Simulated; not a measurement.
Fe$_{3}$Pt:
```
CELL_PARAMETERS angstrom
      3.66693     0.00000     0.00000
      0.00000     3.66693     0.00000
      0.00000     0.00000     3.66693
ATOMIC_POSITIONS crystal
  Fe 0.00000 0.50000 0.50000
  Fe 0.50000 0.00000 0.50000
  Fe 0.50000 0.50000 0.00000
  Pt 0.00000 0.00000 0.00000
```
The run started spin-polarised and ended ferromagnetic.

Relaxed with PBEsol. Special points in fractions of this cell's reciprocal vectors: Γ (0.000, 0.000, 0.000); X (0.000, 0.500, 0.000); M (0.500, 0.500, 0.000); R (0.500, 0.500, 0.500).

List the band energies nearest the Fermi level at these points for the unnamed program at the PBEsol level (PAW).

In eV from the Fermi level; about four levels below and three above (degenerate sets whole), none deeper than 8.9 eV; … stands for higher levels left out; points with the same levels are listed once.

| k | below | above |
|---|---|---|
| Γ ↑ | -0.35 -0.35 -0.25 -0.25 -0.25 | 0.22 0.22 0.22 |
| X ↑ | -1.54 -1.09 -0.95 -0.24 | 0.20 7.52 7.52 |
| M ↑ | -1.49 -1.31 -1.31 -1.28 | 1.06 1.06 1.31 |
| R ↑ | -0.26 -0.26 -0.24 -0.24 -0.24 | 4.67 … |
| Γ ↓ | -3.42 -0.74 -0.74 -0.74 | 0.87 0.87 2.12 2.12 2.13 2.13 2.13 |
| X ↓ | -2.24 -1.47 -1.37 -1.37 | 0.20 0.30 0.30 |
| M ↓ | -1.31 -1.31 -0.88 -0.88 | 0.64 0.65 0.65 |
| R ↓ | -0.25 -0.25 -0.25 -0.23 -0.23 -0.23 | 1.84 1.84 2.06 2.06 2.06 |

Space group Pm-3m (Cu3Au type). The workflow started from a Materials Project entry (that database holds measured and hypothetical structures alike); the Crystallography Open Database files this formula in space group No. 221, but the cells were not matched. Its standing as an ambient phase is unchecked. The cell was relaxed with PBEsol under the symmetry of its start; its stability against distortions is not shown here. Magnetic state: ferromagnetic, chosen from 4 collinear starts compared on coarse meshes (ties went to the first, and starts can fall back to one state), not a proven ground state. Spin–orbit coupling is left out wherever it is not named.

Potentials: the later of the program's two PAW sets.
